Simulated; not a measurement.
Co (hcp, Mg type)

```xyz
2
Lattice="2.4573 0.0000 0.0000 -1.2286 2.1281 0.0000 0.0000 0.0000 3.9686" Properties=species:S:1:pos:R:3 pbc="T T T"
Co     1.2286     0.7094     0.9922
Co     0.0000     1.4187     2.9765
```

This relaxed cell (volume V₀) is scaled evenly in all directions, its shape held. Symmetry pins the atoms to their sites.

The numbers are results of PBEsol (plane waves to 420 eV, PAW, scalar-relativistic), not measurements. k mesh 22×22×12 (Γ-centred), Fermi-Dirac smearing 0.05 eV. E stands for the smeared free energy. Compression counts positive. With the shape held, the modulus is that of even scaling; a crystal free to change shape is softer. Co was relaxed with its symmetry unable to fall. Relaxed Co ends ferromagnetic. The relaxation of Co began in P-3m1 and ended in this group. The magnetic order is the one the run started from; other orders were not tried. The zero of ΔE is the relaxed starting cell. The last digit holds for this mesh only.

| V (Å³/atom) | ΔE (meV/atom) |
|---|---|
| 9.754 | 31.9 |
| 9.858 | 21.7 |
| 9.961 | 13.7 |
| 10.065 | withheld |
| 10.169 | 3.3 |
| 10.273 | 0.8 |
| 10.376 | 0.0 |
| 10.480 | 0.8 |
| 10.584 | 3.1 |
| 10.688 | 6.8 |
| 10.791 | 11.9 |
| 10.895 | 18.2 |
| 10.999 | 25.8 |

### Question
Fit a third-order Birch-Murnaghan form (E₀, V₀, B₀, B₀′ free) to the given rows and predict ΔE at V = 10.065.

### Answer
Least squares on the 12 given rows: ΔE = E₀ + (9V₀B₀/16)·y²·[2 + (B₀′ − 4)y], y = (V₀/V)^(2/3) − 1, with V₀ = 10.376 Å³/atom, B₀ = 245.3 GPa (160.2 GPa = 1 eV/Å³; the term in eV is multiplied by 1000), B₀′ = 4.38, E₀ = 0.01 meV/atom; root-mean-square residual 0.02 meV/atom. At 10.065 the fit gives 7.5 meV/atom; the calculation gives 7.5 meV/atom, the same to the digits shown. For the pressure the fit gives 8.0 GPa against the computed 8.0 GPa.

(Under strain, the slope of the energy per volume gives the stress and its curvature an elastic modulus.)
